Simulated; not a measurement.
A starting guess for SiGe:

```xyz
4
Lattice="1.9597 1.1315 6.4005 -1.9597 1.1315 6.4005 0.0000 -2.2629 6.4005" Properties=species:S:1:pos:R:3 pbc="T T T"
Si     0.0000     0.0000    18.0014
Si     0.0000     0.0000     1.2001
Ge     0.0000     0.0000     8.4007
Ge     0.0000     0.0000    10.8009
```

What pressure and largest force component does PBE in a plane-wave PAW code find here?

2.5 GPa and 0.54 eV/Å.

Cell and atoms are relaxed under the start's symmetry. What changes?

The volume grows by 3.2 % and the energy changes by -13 meV/atom; space group R-3m. Structure at the end of this first relaxation, on a coarse k-mesh:
```xyz
4
Lattice="1.9816 1.1441 6.4585 -1.9816 1.1441 6.4585 0.0000 -2.2881 6.4585" Properties=species:S:1:pos:R:3 pbc="T T T"
Si     0.0000     0.0000    18.1951
Si     0.0000     0.0000     1.1805
Ge     0.0000     0.0000     8.4422
Ge     0.0000     0.0000    10.9333
```

The start of the workflow was typed in or built on a structure type; neither database checked (COD, Materials Project) lists it. Whether it is the stable phase at ambient conditions was not checked. The cell was relaxed with PBE under the symmetry of its start; whether a distortion lowers the energy is not shown.

Potentials: the earlier of the program's two PAW sets.
